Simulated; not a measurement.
Relaxed FeCo (CsCl type):

```xyz
2
Lattice="2.8451 0.0000 0.0000 0.0000 2.8451 0.0000 0.0000 0.0000 2.8451" Properties=species:S:1:pos:R:3 pbc="T T T"
Fe     0.0000     0.0000     0.0000
Co     1.4225     1.4225     1.4225
```

Level of theory: PBE (plane waves to 420 eV, PAW, scalar-relativistic). k mesh 13×13×13 (Γ-centred), Fermi-Dirac smearing 0.05 eV. With partly filled bands, energies and forces of such displacements shift with the k mesh and the smearing. FeCo was relaxed with its symmetry unable to fall. Relaxed FeCo ends ferromagnetic. Other magnetic orders were not checked, so this need not be the ground state.

One atom of the cell was then moved (with its periodic images), all else fixed, and the forces (eV/Å) came out as:

```json
[
 {"atom": "Fe1", "Fx": "0.000", "Fy": "0.000", "Fz": "1.317"},
 {"atom": "Co2", "Fx": "0.000", "Fy": "0.000", "Fz": "-1.317"}
]
```

With two atoms only their relative shift counts; take Co2 as fixed.

Task: Which atom was moved, and by which vector (Å)?

Result: Fe1, by (0.00, 0.00, -0.20), 0.20 Å in all.

(For displaced atoms, the force is minus the slope of the energy, and its curvature is a force constant, which sets phonon frequencies.)
